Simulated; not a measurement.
VO₂ (rutile)

```xyz
6
Lattice="4.5414 0.0000 0.0000 0.0000 4.5414 0.0000 0.0000 0.0000 2.8318" Properties=species:S:1:pos:R:3 pbc="T T T"
V      0.0000     0.0000     0.0000
V      2.2707     2.2707     1.4159
O      1.3639     1.3639     0.0000
O      3.6346     0.9067     1.4159
O      0.9067     3.6346     1.4159
O      3.1774     3.1774     0.0000
```

This relaxed cell (volume V₀) is scaled evenly in all directions, its shape held. The atoms relax within the cell's symmetry.

Calculation: r2SCAN (plane waves to 500 eV, PAW, scalar-relativistic). k mesh 10×10×16 (Γ-centred), Fermi-Dirac smearing 0.05 eV. E stands for the smeared free energy. Stress and pressure are positive under compression. With the shape held, the modulus is that of even scaling; a crystal free to change shape is softer. Relaxed VO2 ends ferromagnetic. The PAW data are the program's earlier set. This is a high-temperature form of VO2. VO2 is run spin-polarised and with no Hubbard U. VO2 was relaxed with its symmetry unable to fall. The magnetic order is the one the run started from; other orders were not tried. The zero of ΔE is the relaxed starting cell. The last digit holds for this mesh only.

```
V (Å³/atom)  ΔE (meV/atom)
-----------  -------------
9.150                 30.6
9.267                 19.1
9.383                 10.5
9.500                  4.5
9.617                  1.1
9.734                  0.0
9.851                  1.0
9.968                  4.1
10.084                 8.9
10.201            withheld
10.318                23.2
```

Question: Fit a third-order Birch-Murnaghan form (E₀, V₀, B₀, B₀′ free) to the given rows and predict ΔE at V = 10.201.

Answer: Least squares on the 10 given rows: ΔE = E₀ + (9V₀B₀/16)·y²·[2 + (B₀′ − 4)y], y = (V₀/V)^(2/3) − 1, with V₀ = 9.734 Å³/atom, B₀ = 242.8 GPa (160.2 GPa = 1 eV/Å³; the term in eV is multiplied by 1000), B₀′ = 5.96, E₀ = 0.03 meV/atom; root-mean-square residual 0.05 meV/atom. At 10.201 the fit gives 15.3 meV/atom; the calculation gives 15.3 meV/atom, the same to the digits shown. For the pressure the fit gives -9.9 GPa against the computed -9.9 GPa.

(A scan under strain: stresses follow from slopes of the energy per volume, elastic moduli from its curvatures.)
